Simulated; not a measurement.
Consider the following.

ZrN:
```yaml
crystal:
  lattice:
    - [0.00000, 2.29317, 2.29317]
    - [2.29317, 0.00000, 2.29317]
    - [2.29317, 2.29317, 0.00000]
  atoms:
    - { symbol: Zr, position: [0.50000, 0.50000, 0.50000] }
    - { symbol: N, position: [0.00000, 0.00000, 0.00000] }
```

This is the r²SCAN-relaxed structure.

Problem. All from r²SCAN (plane waves, PAW), unless another level is named. Predict the Hill bulk and shear moduli.

Solution. 262 and 159 GPa.

Problem. And the elastic constants (relaxed ions, GPa)?

Solution. C11 = 552, C12 = 118, C44 = 128.

Problem. Next, the highest zone-centre frequency?

Solution. 486 cm⁻¹.

Space group Fm-3m (rock salt). Symmetry was held in the r²SCAN relaxation. The run is not spin-polarised. With an odd number of electrons in the cell and no spin polarisation, the count alone makes it a metal. As this level gives no gap, shear constants depend on the k-mesh and smearing (Fermi–Dirac, 0.1 eV here). As this level gives no gap, phonon frequencies hold no LO–TO term and depend on the k-mesh and smearing (Fermi–Dirac, 0.1 eV here).

Potentials: the earlier of the program's two PAW sets. The files were generated under PBE; for other functionals the program regenerates the frozen cores, and for LDA and PBEsol the local potential too.
